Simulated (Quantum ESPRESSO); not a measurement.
## SiPO3F3 (finding a planted mistake in a log)

Simulated, not a measurement. The program is pw.x of Quantum ESPRESSO 7.5 (plane-wave density functional theory). The cell is made up: 8 atoms on a quartz lattice with one site empty, with randomly drawn elements, strain and displacements, not relaxed. PseudoDojo standard norm-conserving files (v0.5 for PBE, v0.4.1 for LDA and PBEsol) set the functional; there is no spin polarisation, spin-orbit coupling or dispersion term, and the masses in the input are unused placeholders.

Intended input:

```
&control calculation='scf', pseudo_dir='./dojo.nc.sr.pbe.v0_5.standard.upf', outdir='./o', disk_io='low', tprnfor=.true., tstress=.true. /
&system ibrav=0, nat=8, ntyp=4, nbnd=30, ecutwfc=84.00895049, nosym=.true., tot_charge=0,
 occupations='smearing', smearing='fd', degauss=0.0018374661
/
&electrons conv_thr=7.350e-09, electron_maxstep=60, /
ATOMIC_SPECIES
F 1.0 F.upf
O 1.0 O.upf
P 1.0 P.upf
Si 1.0 Si.upf
CELL_PARAMETERS angstrom
5.1371 0.0319 0.0547
-2.541 4.4183 0.0167
0.0604 0.0561 5.7728
ATOMIC_POSITIONS angstrom
Si 2.425 0.0434 3.874
P 1.2437 2.2857 -0.109
O 1.5097 1.274 4.4872
F 3.5461 0.824 2.6822
F 2.9265 2.6156 0.6691
F 0.4556 1.8028 1.1824
O -1.0743 3.1722 3.2931
O 1.0243 3.777 5.164
K_POINTS automatic
5 5 4 1 1 1
```

The log is shortened where brackets say so; the opening notice, blank lines, dates and the lines on written files are dropped, and the path of the files is cut. It prints rydbergs, bohrs and kilobars, and counts compression as positive stress. Where no state is partly filled, the Fermi energy that it prints is only some level between the filled and the empty states on the mesh, and need not lie in the true gap.

Log of the intended run:

```
     Program PWSCF v.7.5
     Parallel version (MPI & OpenMP), running on       4 processor cores
     Number of MPI processes:                 4
     Threads/MPI process:                     1
     [start-up lines left out]
     bravais-lattice index     =            0
     lattice parameter (alat)  =       9.7084  a.u.
     unit-cell volume          =     887.1862 (a.u.)^3
     number of atoms/cell      =            8
     number of atomic types    =            4
     number of electrons       =        48.00
     number of Kohn-Sham states=           30
     kinetic-energy cutoff     =      84.0090  Ry
     charge density cutoff     =     336.0358  Ry
     scf convergence threshold =      7.3E-09
     mixing beta               =       0.7000
     number of iterations used =            8  plain     mixing
     Exchange-correlation= PBE
                           (   1   4   3   4   0   0   0)
     [axes and pseudopotential details left out]
   Cartesian axes
     site n.     atom                  positions (alat units)
         1        Si     tau(   1) = (   0.4720204   0.0084477   0.7540647  )
         2        P      tau(   2) = (   0.2420832   0.4449060  -0.0212166  )
         3        O      tau(   3) = (   0.2938594   0.2479810   0.8734226  )
         4        F      tau(   4) = (   0.6902398   0.1603896   0.5220837  )
         5        F      tau(   5) = (   0.5696361   0.5091202   0.1302387  )
         6        F      tau(   6) = (   0.0886814   0.3509106   0.2301513  )
         7        O      tau(   7) = (  -0.2091099   0.6174610   0.6409939  )
         8        O      tau(   8) = (   0.1993775   0.7351839   1.0051601  )
     number of k points=    50  Fermi-Dirac smearing, width (Ry)=  0.0018
                       cart. coord. in units 2pi/alat
        k(    1) = (   0.0977831   0.1721031   0.1085479), wk =   0.0400000
        k(    2) = (   0.0954272   0.1699071   0.3310808), wk =   0.0400000
     [further k points left out]
     Dense  grid:    92275 G-vectors     FFT dimensions: (  60,  60,  64)
     Estimated max dynamical RAM per process >     183.86 MB
     Estimated total dynamical RAM >     667.86 MB
     Initial potential from superposition of free atoms
     starting charge      47.9992, renormalised to      48.0000
     Starting wfcs are   32 randomized atomic wfcs
     total cpu time spent up to now is        3.5 secs
     per-process dynamical memory:   138.9 Mb
     Self-consistent Calculation
     iteration #  1     ecut=    84.01 Ry     beta= 0.70
     Davidson diagonalization with overlap
     ethr =  1.00E-02,  avg # of iterations =  3.0
     total cpu time spent up to now is        9.6 secs
     total energy              =    -268.67201204 Ry
     estimated scf accuracy    <       2.01871568 Ry
     iteration #  2     ecut=    84.01 Ry     beta= 0.70
     Davidson diagonalization with overlap
     ethr =  4.21E-03,  avg # of iterations =  3.1
     total cpu time spent up to now is       15.7 secs
     total energy              =    -267.08167343 Ry
     estimated scf accuracy    <      13.00822983 Ry
     [iterations 3 to 13 left out]
     iteration # 14     ecut=    84.01 Ry     beta= 0.70
     Davidson diagonalization with overlap
     ethr =  1.24E-09,  avg # of iterations =  2.0
     total cpu time spent up to now is       75.8 secs
     total energy              =    -269.62659419 Ry
     estimated scf accuracy    <       0.00000003 Ry
     iteration # 15     ecut=    84.01 Ry     beta= 0.70
     Davidson diagonalization with overlap
     ethr =  6.10E-11,  avg # of iterations =  3.2
     total cpu time spent up to now is       80.6 secs
     End of self-consistent calculation
     [lines on levels left out]
     the Fermi energy is     2.0709 ev
!    total energy              =    -269.62659420 Ry
     estimated scf accuracy    <          1.2E-09 Ry
     smearing contrib. (-TS)   =      -0.00000000 Ry
     internal energy E=F+TS    =    -269.62659420 Ry
     The total energy is F=E-TS. E is the sum of the following terms:
     one-electron contribution =    -158.60599140 Ry
     hartree contribution      =     101.27844588 Ry
     xc contribution           =     -65.08329988 Ry
     ewald contribution        =    -147.21574880 Ry
     convergence has been achieved in  15 iterations
     Forces acting on atoms (cartesian axes, Ry/au):
     atom    1 type  4   force =     0.00477752   -0.16808791   -0.19610510
     atom    2 type  3   force =     0.17503192    0.04385897    0.04050283
     atom    3 type  2   force =    -0.03573658    0.09197551    0.11934708
     atom    4 type  1   force =    -0.09837876   -0.08287910    0.11823200
     atom    5 type  1   force =    -0.16804816   -0.04475759   -0.07702538
     atom    6 type  1   force =     0.03977259    0.02085014   -0.09496182
     atom    7 type  2   force =     0.11898177    0.16538321    0.08588725
     atom    8 type  2   force =    -0.03640030   -0.02634321    0.00412313
     Total force =     0.503559     Total SCF correction =     0.000038
     Computing stress (Cartesian axis) and pressure
          total   stress  (Ry/bohr**3)                   (kbar)     P=     -146.33
  -0.00115881  -0.00055900  -0.00003192         -170.47      -82.23       -4.70
  -0.00055900  -0.00077360   0.00006540          -82.23     -113.80        9.62
  -0.00003192   0.00006540  -0.00105179           -4.70        9.62     -154.72
     init_run     :      3.18s CPU      3.33s WALL (       1 calls)
     electrons    :     76.50s CPU     77.17s WALL (       1 calls)
     forces       :      0.90s CPU      0.90s WALL (       1 calls)
     stress       :      3.12s CPU      3.13s WALL (       1 calls)
     [timing details left out]
     PWSCF        :   1m23.89s CPU   1m24.74s WALL
     JOB DONE.
```

A second run was made from an input with one planted mistake. Its log:

```
     Program PWSCF v.7.5
     Parallel version (MPI & OpenMP), running on       4 processor cores
     Number of MPI processes:                 4
     Threads/MPI process:                     1
     [start-up lines left out]
     bravais-lattice index     =            0
     lattice parameter (alat)  =       9.7084  a.u.
     unit-cell volume          =     887.1862 (a.u.)^3
     number of atoms/cell      =            8
     number of atomic types    =            4
     number of electrons       =        48.00
     number of Kohn-Sham states=           30
     kinetic-energy cutoff     =      84.0090  Ry
     charge density cutoff     =     336.0358  Ry
     scf convergence threshold =      7.3E-09
     mixing beta               =       0.7000
     number of iterations used =            8  plain     mixing
     Exchange-correlation= PBE
                           (   1   4   3   4   0   0   0)
     [axes and pseudopotential details left out]
   Cartesian axes
     site n.     atom                  positions (alat units)
         1        Si     tau(   1) = (   0.4720204   0.0084477   0.7540647  )
         2        P      tau(   2) = (   0.2420832   0.4449060  -0.0212166  )
         3        O      tau(   3) = (   0.2938594   0.2479810   0.8734226  )
         4        F      tau(   4) = (   0.6902398   0.1603896   0.5220837  )
         5        O      tau(   5) = (   0.5696361   0.5091202   0.1302387  )
         6        F      tau(   6) = (   0.0886814   0.3509106   0.2301513  )
         7        F      tau(   7) = (  -0.2091099   0.6174610   0.6409939  )
         8        O      tau(   8) = (   0.1993775   0.7351839   1.0051601  )
     number of k points=    50  Fermi-Dirac smearing, width (Ry)=  0.0018
                       cart. coord. in units 2pi/alat
        k(    1) = (   0.0977831   0.1721031   0.1085479), wk =   0.0400000
        k(    2) = (   0.0954272   0.1699071   0.3310808), wk =   0.0400000
     [further k points left out]
     Dense  grid:    92275 G-vectors     FFT dimensions: (  60,  60,  64)
     Estimated max dynamical RAM per process >     183.86 MB
     Estimated total dynamical RAM >     667.86 MB
     Initial potential from superposition of free atoms
     starting charge      47.9992, renormalised to      48.0000
     Starting wfcs are   32 randomized atomic wfcs
     total cpu time spent up to now is        3.4 secs
     per-process dynamical memory:   138.9 Mb
     Self-consistent Calculation
     iteration #  1     ecut=    84.01 Ry     beta= 0.70
     Davidson diagonalization with overlap
     ethr =  1.00E-02,  avg # of iterations =  3.0
     total cpu time spent up to now is        9.6 secs
     total energy              =    -268.68492491 Ry
     estimated scf accuracy    <       1.94509766 Ry
     iteration #  2     ecut=    84.01 Ry     beta= 0.70
     Davidson diagonalization with overlap
     ethr =  4.05E-03,  avg # of iterations =  2.9
     total cpu time spent up to now is       16.2 secs
     total energy              =    -267.46300813 Ry
     estimated scf accuracy    <      11.55367116 Ry
     [iterations 3 to 12 left out]
     iteration # 13     ecut=    84.01 Ry     beta= 0.70
     Davidson diagonalization with overlap
     ethr =  1.63E-10,  avg # of iterations =  3.9
     total cpu time spent up to now is       76.0 secs
     total energy              =    -269.61986992 Ry
     estimated scf accuracy    <       0.00000003 Ry
     iteration # 14     ecut=    84.01 Ry     beta= 0.70
     Davidson diagonalization with overlap
     ethr =  7.19E-11,  avg # of iterations =  2.0
     total cpu time spent up to now is       81.3 secs
     End of self-consistent calculation
     [lines on levels left out]
     the Fermi energy is     2.5867 ev
!    total energy              =    -269.61986992 Ry
     estimated scf accuracy    <          2.2E-09 Ry
     smearing contrib. (-TS)   =      -0.00000000 Ry
     internal energy E=F+TS    =    -269.61986992 Ry
     The total energy is F=E-TS. E is the sum of the following terms:
     one-electron contribution =    -158.59542650 Ry
     hartree contribution      =     101.37937539 Ry
     xc contribution           =     -65.09569126 Ry
     ewald contribution        =    -147.30812756 Ry
     convergence has been achieved in  14 iterations
     Forces acting on atoms (cartesian axes, Ry/au):
     atom    1 type  4   force =     0.07101498   -0.03496694   -0.06994869
     atom    2 type  3   force =     0.37378739    0.03320932    0.19879892
     atom    3 type  2   force =    -0.04493634   -0.00450685    0.00850201
     atom    4 type  1   force =    -0.12102275   -0.10374979    0.12417523
     atom    5 type  2   force =    -0.22442247   -0.05507443   -0.12422309
     atom    6 type  1   force =    -0.01442374    0.00400677   -0.08390633
     atom    7 type  1   force =     0.08782823    0.12444632    0.04760697
     atom    8 type  2   force =    -0.12782530    0.03663558   -0.10100503
     Total force =     0.603230     Total SCF correction =     0.000068
     Computing stress (Cartesian axis) and pressure
          total   stress  (Ry/bohr**3)                   (kbar)     P=     -148.34
  -0.00141879  -0.00053526  -0.00010639         -208.71      -78.74      -15.65
  -0.00053526  -0.00063687  -0.00001161          -78.74      -93.69       -1.71
  -0.00010639  -0.00001161  -0.00096957          -15.65       -1.71     -142.63
     init_run     :      3.09s CPU      3.21s WALL (       1 calls)
     electrons    :     77.20s CPU     77.95s WALL (       1 calls)
     forces       :      0.94s CPU      0.97s WALL (       1 calls)
     stress       :      3.30s CPU      3.33s WALL (       1 calls)
     [timing details left out]
     PWSCF        :   1m24.72s CPU   1m25.69s WALL
     JOB DONE.
```

Question: what was wrong in the second input?

Answer: two atoms have their elements exchanged. The input lines that differ, file-writing options aside:

```
- F 2.9265 2.6156 0.6691
+ O 2.9265 2.6156 0.6691
- O -1.0743 3.1722 3.2931
+ F -1.0743 3.1722 3.2931
```

|  | intended run | run with the mistake |
| --- | --- | --- |
| free energy (eV) | -3668.457 | -3668.365 |
| smearing term -TS (eV) | 0.0000 | 0.0000 |
| pressure (GPa) | -14.63 | -14.83 |
| largest force component (eV/Å) | 5.042 | 9.610 |
| largest change of a force component (eV/Å) |  | 5.110 |
| iterations | 15 | 14 |

For scale, a rerun of the intended cell at a cutoff of 1437 eV and k mesh 7 x 7 x 6 moved values by no more than 0.003 eV in energy, 0.02 GPa in stress and 0.003 eV/Å in force.